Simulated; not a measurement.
Consider the following.

MgSe:
```cif
data_Mg2Se2
_chemical_formula_sum 'Mg2 Se2'
_space_group_name_H-M_alt 'P 1'
_space_group_IT_number 1
_cell_length_a 4.17184
_cell_length_b 4.17184
_cell_length_c 6.71487
_cell_angle_alpha 90.000
_cell_angle_beta 90.000
_cell_angle_gamma 120.000
loop_
_space_group_symop_operation_xyz
  'x, y, z'
loop_
_atom_site_label
_atom_site_type_symbol
_atom_site_fract_x
_atom_site_fract_y
_atom_site_fract_z
_atom_site_occupancy
Mg1 Mg 0.66667 0.33333 0.49778 1
Mg2 Mg 0.33333 0.66667 0.99778 1
Se1 Se 0.66667 0.33333 0.87722 1
Se2 Se 0.33333 0.66667 0.37722 1
```

This is the LDA-relaxed structure.

### Question
All from the unnamed program at the LDA level (PAW), unless another level is named. Estimate the electron effective mass.

### Answer
0.18, 0.19, 0.19 mₑ (principal values).

### Question
And the formation energy from the elements (no fitted shifts)?

### Answer
-1.24 eV/atom.

### Question
Next, the valence-band maximum?

### Answer
at Γ.

Space group P6_3mc (wurtzite). The first step of the workflow began from a Materials Project structure, measured or hypothetical; the Crystallography Open Database copy checked does not list it. COD files the formula under space group No. 225. Whether it is the stable phase at ambient conditions was not checked. The cell was relaxed with LDA under the symmetry of its start; whether a distortion lowers the energy is not shown. The references are the lowest solids computed at this level, not always the standard phases. Spin–orbit coupling is left out wherever it is not named.

Potentials: the earlier of the program's two PAW sets. The files were generated under PBE; for other functionals the program regenerates the frozen cores, and for LDA and PBEsol the local potential too.

Edges and masses are those of Kohn–Sham bands, whose gap is no quasiparticle gap.
